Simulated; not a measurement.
Rough cost of magnetic runs on GdIn (Pm-3m), 3 threads of Arm Neoverse V1, on a shared host.

```xyz
2
Lattice="3.8300 0.0000 0.0000 0.0000 3.8300 0.0000 0.0000 0.0000 3.8300" Properties=species:S:1:pos:R:3 pbc="T T T"
Gd    0.0000    0.0000    0.0000
In    1.9150    1.9150    1.9150
```

```tsv
run	functional, mesh	k points solved	bands	iterations	wall time (s)	peak memory (GiB)
LAPW: collinear moments without spin–orbit coupling	PBE, 8×8×8	35	38	16	22	0.62
PAW: spin–orbit coupling, moments along [001]	PBE, 8×8×8	75	40	25	56	0.75
PAW: collinear moments without spin–orbit coupling	PBE, 8×8×8	35	23	10	4.3	0.43
PAW: spin–orbit coupling, moments along [111]	PBE, 8×8×8	65	40	25	48	0.73
```

(1) Roughly how much dearer is an iteration by LAPW than by PAW among the runs with the first row's mesh and spin treatment (collinear)?

Runs with the default search for lower states can spend part of their time in further cycles.

## Answers

(1) About 3 times (medians of wall time over iterations; times from a shared host are rough).
